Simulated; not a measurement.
With DFT-HSE06 with PAW potentials, InHO2 in the orthorhombic phase (Pnnm; In on 2a, H on 2c, O on 4g) relaxes to a = 4.511 Å, b = 5.265 Å, c = 3.282 Å. In has 6 nearest neighbours from 2.18 Å (octahedral); H has 2 nearest neighbours from 1.21 Å (linear).

The Kohn–Sham gap is 3.71 eV (direct). The valence maximum lies at Γ and the conduction minimum at Γ.

An equation-of-state fit gives a bulk modulus of 1760 kbar. Bader charges are In +1.99, H +0.65, O -1.32 e.

The first step of the workflow began from a Materials Project structure, measured or hypothetical; the Crystallography Open Database copy checked does not list it. COD files the formula under space group No. 31. Whether it is the stable phase at ambient conditions was not checked. Symmetry was held in the HSE06 relaxation; whether a distortion lowers the energy is not shown. The hybrid was solved on a coarse mesh, the path and, where they were found, the r²SCAN edge points; its band edges are the extreme levels among these. Scalar-relativistic: spin–orbit coupling is off unless named, which matters more the heavier the elements.

Potentials: the later of the program's two PAW sets.
